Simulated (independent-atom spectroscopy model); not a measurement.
## Ni₆Mo₂P₃: electron backscattering and penetration

Material: Ni₆Mo₂P₃, density 8.225 g/cm³ (from a DFT-relaxed cell). Monte Carlo simulation with 6000 electron tracks, free-atom Dirac elastic cross sections and the Joy-Luo stopping power; no straggling, secondaries or channelling.

Input settings:

```yaml
task: "sem"
elements: ["Ni", "Mo", "P"]
counts: [6, 2, 3]
density: 8.225   # g/cm^3
beam_energy: [2, 20, 30]   # keV
tilt: 45   # deg
```

Beam tilt 45° from the normal.

| beam (keV) | backscatter coefficient | mean exit energy / beam energy | depth holding 99 % of tracks (nm) | median deposition depth (nm) | radius holding 90 % of exits (nm) |
| --- | --- | --- | --- | --- | --- |
| 2 | 0.40 | 0.70 | 27 | 7.2 | 16 |
| 20 | 0.41 | 0.74 | 1000 | 290 | 620 |
| 30 | 0.42 | 0.74 | 2000 | 570 | 1300 |

Run: 1.6 s of CPU time on 1 thread of Intel(R) Xeon(R) Processor @ 2.60GHz (shared host), peak memory 0.87 GiB.
